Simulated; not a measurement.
Starting cell, ZrRu (CsCl type):

```xyz
2
Lattice="3.2084 0.0000 0.0000 0.0000 3.2084 0.0000 0.0000 0.0000 3.2084" Properties=species:S:1:pos:R:3 pbc="T T T"
Zr     1.6042     1.6042     1.6042
Ru     0.0000     0.0000     0.0000
```

The atoms are displaced by Q × the pattern below (from a DFPT mode at Γ, largest move 1; Q in Å), at fixed cell. It is one choice among 3 degenerate patterns.

| atom | x | y | z |
|---|---|---|---|
| Zr1 | 0.000 | 0.000 | 1.000 |
| Ru2 | 0.000 | 0.000 | -0.903 |

Level of theory: LDA (plane waves to 420 eV, PAW, scalar-relativistic). k mesh 14×14×14 (Γ-centred), Fermi-Dirac smearing 0.05 eV. The energy includes the smearing's −TS. Stress and pressure are positive under compression. With partly filled bands, energies and forces of such displacements shift with the k mesh and the smearing. ZrRu is run without spin polarisation. ZrRu was relaxed with its symmetry unable to fall. ΔE is measured from the undisplaced structure.

```tsv
Q (Å)	P (GPa)	−dE/dQ from forces (eV/Å)	ΔE (meV/cell)
-0.180	7.1	3.767	(withheld)
-0.150	5.1	3.319	262
-0.120	3.3	2.799	(withheld)
-0.090	1.9	2.113	(withheld)
-0.060	0.8	1.420	43
-0.030	0.2	0.717	11
0.000	0.0	0.000	0
0.030	0.2	-0.717	11
0.060	0.8	-1.420	43
0.090	1.9	-2.113	(withheld)
0.120	3.3	-2.799	(withheld)
0.150	5.1	-3.319	262
0.180	7.1	-3.767	(withheld)
```

Task: Complete the blanks.

Result: 
- -0.180, ΔE (meV/cell): 368
- -0.120, ΔE (meV/cell): 170
- -0.090, ΔE (meV/cell): 96
- 0.090, ΔE (meV/cell): 96
- 0.120, ΔE (meV/cell): 170
- 0.180, ΔE (meV/cell): 368

(For displaced atoms, the force is minus the slope of the energy, and its curvature is a force constant, which sets phonon frequencies.)
